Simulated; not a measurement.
LaN (rock salt), relaxed with PBEsol (plane waves, PAW): a = b = c = 5.2513 Å, α = β = γ = 90.00°.

| Item | Value |
|---|---|
| ΔH_f (eV/atom) | -1.36 |
| B₀ by P(V) fit (GPa) | 129 |

Problem. The same phase is relaxed and computed with PBE in the same code. What are the cell and these values now?

Solution. a = 5.311 Å, b = 5.311 Å, c = 5.311 Å, α = 90.00°, β = 90.00°, γ = 90.00°.

- ΔH_f (eV/atom) = -1.26
- B₀ by P(V) fit (GPa) = 121

Built on a structure type that need not be the filed one of that space group: LaN, rock salt. Standing as an ambient phase not checked: LaN, rock salt. Unstable at this level: LaN, rock salt with PBEsol. All cells were relaxed under the symmetry of their starts (and spin orders); stability against distortions was not tested throughout. Spin–orbit coupling is left out wherever it is not named.

Potentials: the later of the program's two PAW sets.

The program is a plane-wave DFT code.

Formation energies count from the lowest solids of the elements computed at the same level, not from gases.
